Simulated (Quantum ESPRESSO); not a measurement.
Field gradients of KNaMg₂F₆ from the PAW reconstruction of the field gradient on a scalar-relativistic PBE ground state (a modified build of Quantum ESPRESSO, JTH datasets). The input of pw.x:

```
&CONTROL
  calculation = 'scf'
  prefix = 'x'
  pseudo_dir = './pseudo'
  outdir = './out'
  tprnfor = .true.
/
&SYSTEM
  ibrav = 0
  nat = 10
  ntyp = 4
  ecutwfc = 60
  ecutrho = 240
  occupations = 'fixed'
  nbnd = 44
/
&ELECTRONS
  conv_thr = 1e-11
/
ATOMIC_SPECIES
K 39.098 K.GGA_PBE-JTH.UPF
Na 22.990 Na.GGA_PBE-JTH.UPF
Mg 24.305 Mg.GGA_PBE-JTH.UPF
F 18.998 F.GGA_PBE-JTH.UPF
CELL_PARAMETERS angstrom
    0.000000000000     4.007550000000     4.007550000000
    4.007550000000     0.000000000000     4.007550000000
    4.007550000000     4.007550000000     0.000000000000
ATOMIC_POSITIONS crystal
K      0.000000000000     0.000000000000     0.000000000000
Na     0.500000000000     0.500000000000     0.500000000000
Mg     0.250000000000     0.250000000000     0.250000000000
Mg     0.750000000000     0.750000000000     0.750000000000
F      0.500000000000     0.500000000000     0.000000000000
F      0.000000000000     0.000000000000     0.500000000000
F      0.000000000000     0.500000000000     0.500000000000
F      0.500000000000     0.000000000000     0.000000000000
F      0.500000000000     0.000000000000     0.500000000000
F      0.000000000000     0.500000000000     0.000000000000
K_POINTS automatic
5 5 5 0 0 0
```
Geometry: a computed entry of the Materials Project; it was not checked against measured cells. It is KNaMg2F6 in Fm-3m; whether this form has been observed was not checked. Stability against distortions was not tested.

Vzz is the sum of three terms, each taken along its main axis: the smooth valence density, the ions (nucleus and frozen core) with the augmentation charges of all other spheres, and the all-electron minus smooth density in the atom's own sphere. The split hangs on the datasets.  Cores are frozen. Against all-electron runs on small test molecules, this scheme's |Vzz| missed by −6 to +4 % (−29 % in KF) on F.

```csv
site,smooth valence density,ions and other spheres,own sphere,Vzz (a.u.)
"F (atoms 5, 6, 7, 8, 9, 10)",-0.154,0.234,(withheld),(withheld)
```

Question: Fill in the missing entries.

Answer: 
- F (atoms 5, 6, 7, 8, 9, 10), own sphere: 0.354
- F (atoms 5, 6, 7, 8, 9, 10), Vzz (a.u.): 0.434
